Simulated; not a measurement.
Interlayer sliding in a free bilayer taken from bulk GaS (beta-GaS type, space group P6_3/mmc): the upper half of the atoms below is shifted in the plane.

```xyz
8
Lattice="3.5906 0.0000 0.0000 1.7953 3.1096 0.0000 0.0000 0.0000 27.3481" Properties=species:S:1:pos:R:3 pbc="T T T"
S      1.7953     1.0365     7.4879
Ga     3.5906     2.0731     8.5799
Ga     3.5906     2.0731    11.0290
S      1.7953     1.0365    12.1174
S      3.5906     2.0731    15.2307
Ga     1.7953     1.0365    16.3191
Ga     1.7953     1.0365    18.7682
S      3.5906     2.0731    19.8602
```

In-plane vectors a = (3.591, 0.000) Å, b = (1.795, 3.110) Å, area 11.17 Å². The shift is x·a + y·b, and the map repeats with period 1 in x and y. Atoms relax along the normal only. γ = [E(shift) − E(0)] / area.

The numbers are results of PBE-D3(BJ) (plane waves to 420 eV, PAW, scalar-relativistic), not measurements. k mesh 11×11×1 (Γ-centred), Fermi-Dirac smearing 0.05 eV. Forces were relaxed to 0.02 eV/Å only, which leaves the soft interlayer gap uncertain by some hundredths of an Å. GaS was relaxed with its symmetry unable to fall. The last digit holds for this mesh only.

Changes of gap between the layers (Å) from the point x = 0.000, y = 0.000 when one coordinate moves alone (two changes are said to add if the coupling is within 5 % of the smaller one, nearly so within 20 %):

| point | change |
|---|---|
| x = 0.167, y = 0.000 | 0.114 |
| x = 0.333, y = 0.000 | 0.287 |
| x = 0.500, y = 0.000 | 0.340 |
| x = 0.667, y = 0.000 | 0.287 |
| x = 0.833, y = 0.000 | 0.114 |
| x = 0.000, y = 0.167 | 0.114 |
| x = 0.000, y = 0.333 | 0.287 |
| x = 0.000, y = 0.500 | 0.340 |
| x = 0.000, y = 0.667 | 0.287 |
| x = 0.000, y = 0.833 | 0.114 |

Problem. What is the change at x = 0.167, y = 0.333, where both move, and how far is it from the sum?

Solution. The sum of the single changes is 0.114 + (0.287) = 0.401; the calculation gives 0.083, so the coupling contributes -0.318 (over 20 % of the smaller single change, not additive).

Problem. What is the change at x = 0.833, y = 0.833, where both move, and how far is it from the sum?

Solution. The sum of the single changes is 0.114 + (0.114) = 0.228; the calculation gives 0.342, so the coupling contributes 0.114 (over 20 % of the smaller single change, not additive).

Problem. What is the change at x = 0.333, y = 0.333, where both move, and how far is it from the sum?

Solution. The sum of the single changes is 0.287 + (0.287) = 0.574; the calculation gives -0.089, so the coupling contributes -0.663 (over 20 % of the smaller single change, not additive).

(The slope of γ gives the shear force per area between the displaced halves; near zero shift its curvature is an elastic stiffness.)
